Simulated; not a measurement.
**Understanding antiNiAs-structured AcN from first principles**

Method: PBE, scalar-relativistic; no spin polarisation; PAW, 600 eV, 10×10×6 k-mesh, Gaussian smearing of 0.05 eV. The datasets are the program's generated set soft_2.

The cell came from substitution into a structure type; whether the compound takes it is for experiment to say.

The relaxed structure (symmetry read at 0.01 Å). Symmetry: P6_3/mmc, No. 194, hexagonal system. The conventional cell has a = 3.771 Å, b = 3.771 Å, c = 6.582 Å, α = 90.00°, β = 90.00°, γ = 120.00°. Ac (site symmetry -6m2) is surrounded by 6 N at 2.73 Å. N (site symmetry -3m) has 6 Ac at 2.73 Å as nearest neighbours. (Shells end 15 % past the nearest neighbour.)

Results at this level of theory:

| Property | Result |
| --- | --- |
| Volume | 20.26 Å³/atom |
| Band gap | 0.39 eV |
| Smallest direct gap | 0.43 eV |
| Bader charges | Ac 1.80; N -1.80 e |
| f electrons (orthogonalised atomic orbitals) | Ac 0.56 |
| Formation energy from the elements (0 K, uncorrected) | -1.01 eV/atom |
| Bulk modulus (Birch–Murnaghan) | 99 GPa |
| Pressure derivative B0′ | 4.0 |

Problem. Should it be a metal or an insulator?

Solution. Formal charges Ac³⁺, N³⁻ balance and leave closed shells on every ion, so a band insulator is expected, and the gap is 0.39 eV.

Problem. What kind of gap is it?

Solution. It is indirect by only 0.04 eV, as good as direct: 0.39 eV. Within 0.6 eV of the edges the projected states are 76 % N 2p at the top of the valence band and 77 % Ac 6d at the bottom of the conduction band. The lowest excitation takes an electron from N back to Ac, as in polar semiconductors.

Bader charges against formal ones: Ac +1.80 (+3), N −1.80 (−3). The cations give up 60 % of the formal charge; Bader charges stay under formal ones because the anions' density reaches into the cations' basins, the more so the higher the formal charge and the softer the anion.

Problem. How stiff is it, in energy terms?

Solution. B0·V0 = 99.3 GPa × 20.26 Å³ = 12.57 eV/atom sets the scale: near the minimum ΔE ≈ ½ B0 V0 x², with x = V/V0 − 1, and a pressure of 1.0 GPa squeezes the volume by about 1 %. At the ends of the curve: x = −5.5 % predicts 19.0 meV/atom and the run gives 20.9; x = +10.0 % predicts 62.8 meV/atom and the run gives 53.6. The curve is steeper than the parabola on the compressed side and flatter on the expanded side: the bulk modulus rises with pressure.

These numbers lack spin–orbit coupling.

Wall time of the runs with 4 atoms in the input, where recorded: PBE fixed-volume relaxation (7 runs), 76 to 93 s each; PBE single point, 97 s. They ran on 2 threads (processor not recorded). Launch command: `dft run input.yaml --threads 2 --pin off --max-ram 2662MiB --backend cpu --events-out ev --progress --plain --runs-dir out`. This isn't a like-for-like benchmark. The program was a development build.
